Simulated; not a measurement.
W$_{2}$CS$_{2}$:
```
CELL_PARAMETERS angstrom
      3.04810     0.00000     0.00000
     -1.52405     2.63973     0.00000
      0.00000     0.00000    38.00000
ATOMIC_POSITIONS crystal
  S  0.00000 0.00000 0.42233
  W  0.66667 0.33333 0.46478
  C  0.00000 0.00000 0.50000
  W  0.33333 0.66667 0.53522
  S  0.00000 0.00000 0.57767
```
The layer is periodic in x and y and isolated along z.

Relaxed with r²SCAN+D4.

Question: All from r²SCAN+D4 in a plane-wave PAW code, unless another level is named. Give the electronic character.

Answer: metallic.

Question: Predict the gap with spin–orbit coupling.

Answer: none.

Question: Predict the work function.

Answer: 5.34 eV.

Space group P-3m1 (M2XT2 MXene (hcp sites)-type). The layer was typed in or built on a layer type; whether it exists free-standing was not checked. The r²SCAN+D4 relaxation kept the symmetry of its start; its stability against distortions is not shown here. No spin polarisation was allowed. Spin–orbit coupling is left out wherever it is not named.

Potentials: the later of the program's two PAW sets.
